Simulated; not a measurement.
Level of theory: DFT PBEsol, scalar-relativistic, plane waves, PAW.

Plane waves to 420 eV, a k mesh through Γ of 8×8×8 on the computed 4-atom cell and Gaussian smearing (0.02 eV); no spin polarisation.

Structure with the computed forces (eV/Å) in the last three columns:

```xyz
4
Lattice="-2.3005 3.5125 2.2413 2.3005 -3.5125 2.2413 2.3005 3.5125 -2.2413" Properties=species:S:1:pos:R:3:forces:R:3 pbc="T T T" pressure_GPa=-0.66
K     0.0000    1.9942    2.3401    0.0000   -0.1500    0.0450
K     2.3005    1.5183    0.0988    0.0000    0.1500    0.0450
H     0.0000    0.0000    1.0646    0.0000    0.0000   -4.2030
N     0.0000    0.0000    4.2067    0.0000    0.0000    4.1130
```

Stress tensor (GPa, compression positive):

```
 3.41  0.00  0.00
 0.00  3.82  0.00
 0.00  0.00 -9.21
```

The PBEsol single point behind this (4 atoms in its input) took 26 s on one thread (processor not recorded). The program was a development build.
